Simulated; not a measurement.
Data:

SiO$_{2}$:
```
SiO2
1.0
    5.02842     0.00000     0.00000
    0.00000     5.02842     0.00000
    0.00000     0.00000     7.01050
Si O
4 8
Direct
  0.20197   0.20197   0.00000
  0.29803   0.70197   0.75000
  0.79803   0.79803   0.50000
  0.70197   0.29803   0.25000
  0.60185   0.73960   0.67830
  0.76040   0.10185   0.42830
  0.39815   0.26040   0.17830
  0.23960   0.89815   0.92830
  0.10185   0.76040   0.57170
  0.26040   0.39815   0.82170
  0.89815   0.23960   0.07170
  0.73960   0.60185   0.32170
```

This is the PBEsol-relaxed structure. Cartesian axes are those of the cell as given.

All from PBEsol in a plane-wave PAW code, unless another level is named. Give the Hill bulk and shear moduli.

13.3 and 39.5 GPa.

Next, the elastic constants (relaxed ions, GPa)?

C11 = 52.2, C12 = 3.1, C13 = -8.1, C33 = 43.8, C44 = 70.3, C66 = 26.0.

Space group P4_32_12. The first step of the workflow began from a Materials Project structure, measured or hypothetical; the Crystallography Open Database files this formula in space group No. 96, but the cells were not matched. It is not the phase usual at ambient conditions (space group No. 92, 152, 154). The cell was relaxed with PBEsol under the symmetry of its start; its stability against distortions is not shown here.

Potentials: the earlier of the program's two PAW sets. The files were generated under PBE; for other functionals the program regenerates the frozen cores, and for LDA and PBEsol the local potential too.
